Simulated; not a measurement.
ZnO:
```yaml
crystal:
  lattice:
    - [0.00000, 2.13251, 2.13251]
    - [2.13251, 0.00000, 2.13251]
    - [2.13251, 2.13251, 0.00000]
  atoms:
    - { symbol: Zn, position: [0.50000, 0.50000, 0.50000] }
    - { symbol: O, position: [0.00000, 0.00000, 0.00000] }
```

Cartesian axes are those of the cell as given.

Give the high-frequency dielectric tensor and the Born effective charge tensors of the independent atoms from DFPT, PBEsol in a plane-wave PAW code.


ε∞:
```
5.43  0.00  0.00
0.00  5.43  0.00
0.00  0.00  5.43
```
Z* of atom 1 (Zn), rows: field, columns: displacement, in e:
```
2.41  0.00  0.00
0.00  2.41  0.00
0.00  0.00  2.41
```
Z* of atom 2 (O), rows: field, columns: displacement, in e:
```
-2.41   0.00   0.00
 0.00  -2.41   0.00
 0.00   0.00  -2.41
```

Space group Fm-3m (rock salt). This is a known high-pressure phase of the composition, computed here at zero pressure and temperature. Symmetry was held in the PBEsol relaxation; whether a distortion lowers the energy is not shown.

Potentials: the earlier of the program's two PAW sets. The files were generated under PBE; for other functionals the program regenerates the frozen cores, and for LDA and PBEsol the local potential too.
